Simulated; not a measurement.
A generated cell, not matched to a known phase here, of KTaN$_{3}$: Pm-3m (No. 221), cP5, cubic perovskite type; a = 4.1578 Å, b = 4.1578 Å, c = 4.1578 Å, α = 90.00°, β = 90.00°, γ = 90.00°; K 1a (0.000, 0.000, 0.000); Ta 1b (0.500, 0.500, 0.500); N 3c (0.000, 0.500, 0.500). These are r2SCAN (plane waves to 500 eV, PAW, scalar-relativistic) values and carry that method's errors. Element references, the lowest calculated here: K (C2/m, a slightly distorted bcc cell), N (Pa-3), Ta (Im-3m); gases are represented by their molecular solids.

Total energies (eV/atom, σ → 0; comparable only within this code, potentials and settings):

```
phase          E (eV/atom)
-------------  -----------
KTaN3 (Pm-3m)    -2528.529
K (C2/m)         -1542.480
N (Pa-3)          -384.830
Ta (Im-3m)       -9945.174
```

Task: What is the formation energy of this Pm-3m form of KTaN3 from the elements?

Result: E_f = -2528.529 − [1 × (-1542.480) + 1 × (-9945.174) + 3 × (-384.830)] / 5 = -0.10 eV/atom (-0.5 eV per formula unit).

A lower structure of this composition may exist.

Static energies, no anion corrections, no zero-point energy. Values are rounded to 0.01 eV/atom. Not shown to be the ambient phase of their composition (a lower form may be missing, and a cell relaxed within its start's symmetry can be a saddle point): KTaN3 (Pm-3m). Spin-orbit coupling is missing from these energies, which matters for elements this heavy. Spin state reached: ferromagnetic (net 0.60 μB/atom); other spin orders were not run from this start.
